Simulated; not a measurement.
The relaxed structure here is a generated cell of PtSe2: the first start was made by placing the elements on the sites of a structure type, and the end was not matched to a known phase here, so it may be hypothetical. Known forms of PtSe2 include space group No. 164.

The end point of a relaxation of PtSe2. Space group P2₁/m (No. 11). The numbers are results of PBEsol (plane waves to 420 eV, PAW, scalar-relativistic), not measurements.

```cif
data_Pt2Se4
_chemical_formula_sum 'Pt2 Se4'
_space_group_name_H-M_alt 'P 1'
_space_group_IT_number 1
_cell_length_a 4.55749
_cell_length_b 3.83402
_cell_length_c 6.65426
_cell_angle_alpha 90.000
_cell_angle_beta 90.391
_cell_angle_gamma 90.000
loop_
_space_group_symop_operation_xyz
  'x, y, z'
loop_
_atom_site_label
_atom_site_type_symbol
_atom_site_fract_x
_atom_site_fract_y
_atom_site_fract_z
_atom_site_occupancy
Pt1 Pt 0.67236 0.75000 0.58760 1
Se1 Se 0.62531 0.25000 0.10229 1
Se2 Se 0.37469 0.75000 0.89771 1
Pt2 Pt 0.32764 0.25000 0.41240 1
Se3 Se 0.99953 0.25000 0.70081 1
Se4 Se 0.00047 0.75000 0.29919 1
```

| Quantity | Value |
|---|---|
| Volume per atom | 19.38 Å³ |
| Band gap | zero (metallic) |
| Density of states at the Fermi level | about 0.22 states/eV/atom (0.05 eV Fermi–Dirac broadening, 10×12×7 k-mesh) |
| Shortest distances | Pt–Se 2.44 Å; Se–Se 2.61 Å; Pt–Pt 2.73 Å |
| k-mesh | 10×12×7 |

Band energies at high-symmetry points (eV from the Fermi level; labels of this space group; no spin-orbit coupling), from −5 eV up to 5.0 eV:

```json
[
 {"point": "Γ", "energies": "-4.44 -4.38 -4.06 -3.94 -3.59 -3.28 -3.27 -2.35 -2.09 -1.97 -1.08 -0.43 0.05 0.05 0.49 1.32 1.75 2.37 4.37"},
 {"point": "Z", "energies": "-3.59 -3.59 -3.35 -3.35 -2.69 -2.69 -2.42 -2.42 -2.14 -2.14 -1.63 -1.63 0.85 0.85 1.17 1.17 3.74 3.74"},
 {"point": "D", "energies": "-4.99 -4.99 -4.47 -4.47 -3.77 -3.77 -3.04 -3.04 -2.54 -2.54 -2.31 -2.31 -1.09 -1.09 0.35 0.35 3.00 3.00 4.63 4.63"},
 {"point": "B", "energies": "-4.86 -4.51 -3.31 -3.29 -3.08 -2.69 -2.43 -2.34 -2.22 -2.11 -1.84 -1.09 1.36 1.63 1.73 1.83 3.25 4.80"},
 {"point": "A", "energies": "-4.11 -3.97 -3.57 -2.72 -2.67 -2.64 -2.37 -2.18 -1.94 -1.23 -1.15 -0.73 1.17 1.22 1.26 1.71 1.93 4.11"},
 {"point": "E", "energies": "-4.81 -4.81 -4.38 -4.38 -3.88 -3.88 -3.32 -3.32 -2.51 -2.51 -1.94 -1.94 -0.56 -0.56 0.28 0.28 1.78 1.78 4.66 4.66"},
 {"point": "C2", "energies": "-4.88 -4.88 -3.91 -3.91 -3.27 -3.27 -2.53 -2.53 -2.13 -2.13 -2.01 -2.01 1.96 1.96 2.52 2.52"},
 {"point": "Y2", "energies": "-4.95 -4.53 -4.23 -3.93 -3.68 -3.33 -2.40 -2.26 -2.04 -1.89 -1.23 -0.53 -0.30 -0.09 0.71 1.98 2.91 3.70"}
]
```

No spin polarisation in the result.

The run could not lose the symmetry of its start: the end is stationary, and may be a saddle point rather than a minimum.

It was reached from a disturbed copy of a P-3m1 (No. 164) cell (CdI2 type), against which it lies +0.19 eV/atom.
